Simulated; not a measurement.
A trial cell of ZrN was relaxed with PBE (plane waves to 420 eV, PAW, scalar-relativistic).

Before: P2₁3 (No. 198), cP8; a = 4.678 Å, b = 4.678 Å, c = 4.678 Å, α = 90.00°, β = 90.00°, γ = 90.00°.

After relaxation:

Simulated powder pattern, Co Kα, λ = 1.79026 Å (kinematic, ideal powder, no thermal factors, no anomalous dispersion; the 24 strongest lines at most, above 1 %, up to 2θ = 90°):

| 2θ (°) | I/Imax (%) |
|---|---|
| 39.44 | 100 |
| 45.86 | 88 |
| 66.87 | 56 |
| 80.49 | 43 |
| 84.88 | 20 |

### Question
Identify the relaxed structure from its pattern: crystal system, space group and cell.

### Answer
Cubic, Fm-3m (No. 225), cF8, rock salt type; a = 4.5952 Å, b = 4.5952 Å, c = 4.5952 Å, α = 90.00°, β = 90.00°, γ = 90.00°. Sites: Zr 4a (0.000, 0.000, 0.000); N 4b (0.500, 0.500, 0.500).

### Question
Index the strongest lines.

### Answer
39.44° (111), 45.86° (200), 66.87° (220), 80.49° (311), 84.88° (222).

No spin polarisation in the result. The relaxed primitive cell holds an odd number of electrons. A magnetic state may lie lower.

The run could not lose the symmetry of its start; a randomly shaken copy of 4 atoms returns to this structure.
